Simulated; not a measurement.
FeS2 in space group Pa-3 (No. 205; Fe on 4a, S on 8c) under volume change, the unnamed program at the r²SCAN level (PAW), shape and atoms relaxed at each volume.

| V (Å³/atom) | E − E(relaxed) (meV/atom) | P (GPa) | gap on the k-mesh (eV) |
|---|---|---|---|
| 11.960 | 62.1 | 18.44 | 0.75 |
| 12.354 | … | … | … |
| 12.748 | 6.1 | 5.10 | 0.86 |
| 13.143 | 0.0 | 0.01 | 0.92 |
| 13.537 | … | … | … |
| 13.931 | 20.4 | -7.83 | 1.05 |
| 14.326 | 43.5 | -10.80 | 1.12 |

Question: Complete the blanks.

Answer: 
- 12.354, E − E(relaxed) (meV/atom): 25.9
- 12.354, P (GPa): 11.18
- 12.354, gap on the k-mesh (eV): 0.81
- 13.537, E − E(relaxed) (meV/atom): 5.4
- 13.537, P (GPa): -4.26
- 13.537, gap on the k-mesh (eV): 0.99

Question: What does a third-order Birch–Murnaghan fit give for V₀, B₀ and B′?

Answer: V₀ = 13.14 Å³/atom, B₀ = 155 GPa, B′ = 4.9.

Question: How does the gap respond to pressure near equilibrium?

Answer: dE_g/d ln V ≈ 2.1 eV, so dE_g/dP = −(dE_g/d ln V)/B₀ ≈ -13 meV/GPa (for the gap sampled on this mesh).

Symmetry was held in the r²SCAN relaxation. The workflow began spin-polarised and lost its moments.

Potentials: the later of the program's two PAW sets.
